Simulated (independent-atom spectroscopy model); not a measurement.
# X-ray reflectivity of Fe / SrTiO₃

Calculated: specular X-ray reflectivity by Parratt recursion with Névot-Croce roughness and Henke factors; no beam divergence or background; θ is the grazing angle of incidence, not 2θ. Photon energy 8047.8 eV; layers from the top.

| layer | density (g/cm³) | thickness (nm) | roughness of its top (nm) |
| --- | --- | --- | --- |
| Fe | 7.48 | 47.3 | 0.63 |
| SrTiO₃ | 5.12 | substrate | 0.21 |

```
θ (°)  log₁₀ R
 0.07    -0.02
 0.09    -0.03
 0.11    -0.04
 0.13    -0.04
 0.15    -0.05
 0.17    -0.06
 0.19    -0.07
 0.21    -0.08
 0.23    -0.09
 0.25    -0.10
 0.27    -0.12
 0.29    -0.14
 0.31    -0.16
 0.33    -0.20
 0.35    -0.27
 0.37    -0.40
 0.39    -0.59
 0.41    -0.81
 0.43    -0.97
 0.45    -1.11
 0.47    -1.31
 0.49    -1.35
 0.51    -1.47
 0.53    -1.67
 0.55    -1.67
 0.57    -1.71
 0.59    -1.93
 0.61    -2.02
 0.63    -1.95
 0.65    -2.05
 0.67    -2.29
 0.69    -2.30
 0.71    -2.21
 0.73    -2.33
 0.75    -2.59
 0.77    -2.57
 0.79    -2.45
 0.81    -2.56
 0.83    -2.84
 0.85    -2.85
 0.87    -2.69
 0.89    -2.75
 0.91    -3.03
 0.93    -3.14
 0.95    -2.93
 0.97    -2.92
 0.99    -3.17
 1.01    -3.42
 1.03    -3.21
 1.05    -3.10
```

The reflectivity stays below one half from 0.37° on. Away from its ends the grid shows 6 minima deeper than 0.02 in log₁₀ R, and log₁₀ R is -3.1 at 1.05°.
